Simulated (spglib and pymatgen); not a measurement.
## LuIr2: one structure

This cell was written in a non-standard basis with a shifted origin.

```cif
data_Ir4Lu2
_chemical_formula_sum 'Ir4 Lu2'
_space_group_name_H-M_alt 'P 1'
_space_group_IT_number 1
_cell_length_a 12.92621
_cell_length_b 9.14021
_cell_length_c 5.27710
_cell_angle_alpha 73.221
_cell_angle_beta 90.000
_cell_angle_gamma 19.471
loop_
_space_group_symop_operation_xyz
  'x, y, z'
loop_
_atom_site_label
_atom_site_type_symbol
_atom_site_fract_x
_atom_site_fract_y
_atom_site_fract_z
_atom_site_occupancy
Ir1 Ir 0.20833 0.00678 0.09145 1
Ir2 Ir 0.70833 0.50678 0.09145 1
Ir3 Ir 0.20833 0.00678 0.59145 1
Ir4 Ir 0.20833 0.50678 0.59145 1
Lu1 Lu 0.33333 0.50678 0.09145 1
Lu2 Lu 0.08333 0.50678 0.09145 1
```

Question: Reduce this cell to its standard setting and name the space group.

Answer: Cubic, point group m-3m, Pearson symbol cF24, cubic Laves (MgCu2 type) structure; the primitive cell holds 6 atoms. Sites, in one of the equivalent choices of origin:

Space group Fd-3m, origin choice 1 (No. 227); a = 7.4630 Å, b = 7.4630 Å, c = 7.4630 Å, α = 90.00°, β = 90.00°, γ = 90.00°

| atom | site | symmetry | x | y | z |
|---|---|---|---|---|---|
| Lu | 8b | -43m | 0.5000 | 0.5000 | 0.5000 |
| Ir | 16c | .-3m | 0.1250 | 0.1250 | 0.1250 |

The structure is the DFT-relaxed one (GGA, GGA+U or r2SCAN) of Materials Project entry mp-1761. Analysis: spglib and pymatgen, 0.01 Å.
